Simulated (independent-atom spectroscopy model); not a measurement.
# Electron backscattering and penetration of Ho₃Si₄Cu₄

Material: Ho₃Si₄Cu₄, density 7.908 g/cm³ (from a DFT-relaxed cell). Monte Carlo simulation with 6000 electron tracks, free-atom Dirac elastic cross sections and the Joy-Luo stopping power; no straggling, secondaries or channelling.

Input settings:

```yaml
task: "sem"
elements: ["Ho", "Si", "Cu"]
counts: [3, 4, 4]
density: 7.908   # g/cm^3
beam_energy: [5, 15, 20]   # keV
tilt: 45   # deg
```

Beam tilt 45° from the normal.

| beam (keV) | backscatter coefficient | mean exit energy / beam energy | depth holding 99 % of tracks (nm) | median deposition depth (nm) | radius holding 90 % of exits (nm) |
| --- | --- | --- | --- | --- | --- |
| 5 | 0.45 | 0.74 | 130 | 34 | 72 |
| 15 | 0.47 | 0.76 | 700 | 190 | 410 |
| 20 | 0.48 | 0.77 | 1100 | 320 | 650 |

Run: 0.94 s of CPU time on 1 thread of Intel(R) Xeon(R) Processor @ 2.60GHz (shared host), peak memory 0.87 GiB.
